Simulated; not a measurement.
In DFT-PBE with PAW potentials, YCuO2 in the trigonal phase (R-3m; Y on 3b, Cu on 3a, O on 6c) relaxes to a = 3.555 Å, c = 17.124 Å. Y has 6 nearest neighbours from 2.30 Å (octahedral); Cu has 2 nearest neighbours from 1.83 Å (linear). Its formation energy from the elements is -2.37 eV/atom, with no fitted shifts.

It is gapped at this level: 2.66 eV (indirect). The valence maximum lies at T and the conduction minimum at Γ. The electron mass is 0.50, 0.95, 0.95 mₑ (principal values).

The bulk modulus is 1130 kbar.

The workflow started from a Materials Project entry (that database holds measured and hypothetical structures alike); the Crystallography Open Database copy checked does not list it. Whether it is the stable phase at ambient conditions was not checked. The cell was relaxed with PBE under the symmetry of its start; whether a distortion lowers the energy is not shown. No spin polarisation was allowed. No Hubbard U is applied. The references are the lowest solids computed at this level, not always the standard phases (solids in place of the gases). Spin–orbit coupling is left out wherever it is not named.

Potentials: the later of the program's two PAW sets.
